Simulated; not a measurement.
LiTaO$_{3}$:
```xyz
5
Lattice="3.9196 0.0000 0.0000 0.0000 3.9196 0.0000 0.0000 0.0000 3.9992" Properties=species:S:1:pos:R:3 pbc="T T T"
Ta     1.9598     1.9598     1.6341
Li     0.0000     0.0000     0.6024
O      1.9598     1.9598     3.4653
O      1.9598     0.0000     1.3602
O      0.0000     1.9598     1.3602
```

Relaxed with PBEsol. Special points in fractions of this cell's reciprocal vectors: Γ (0.000, 0.000, 0.000); X (0.000, 0.500, 0.000); M (0.500, 0.500, 0.000); Z (0.000, 0.000, 0.500); R (0.000, 0.500, 0.500); A (0.500, 0.500, 0.500).

Problem. List the band energies nearest the valence-band maximum at these points for plane-wave PAW PBEsol with spin–orbit coupling.

Solution. In eV from the valence-band maximum; about four levels below and three above (degenerate sets whole), none deeper than 8.9 eV; points with the same levels are listed once.

```csv
k,below,above
Γ,-1.22 -1.22 -0.88 -0.88,2.19 2.19 3.48 3.48
X,-1.27 -1.27 -0.97 -0.97,3.70 3.70 4.86 4.86
M,-1.31 -1.31 -0.51 -0.51,5.06 5.06 5.33 5.33
Z,-1.20 -1.20 -0.91 -0.91,2.27 2.27 5.60 5.60
R,-1.31 -1.31 0.00 0.00,4.88 4.88 5.79 5.79
A,-0.01 -0.01 0.00 0.00,5.72 5.72 6.33 6.33
```

Space group P4mm. The start of the workflow was typed in or built on a structure type; neither database checked (COD, Materials Project) lists it. It is not the phase usual at ambient conditions (space group No. 161). The cell was relaxed with PBEsol under the symmetry of its start; of distortions, only those at the zone centre were tested. The run is not spin-polarised.

Potentials: the earlier of the program's two PAW sets. The files were generated under PBE; for other functionals the program regenerates the frozen cores, and for LDA and PBEsol the local potential too.
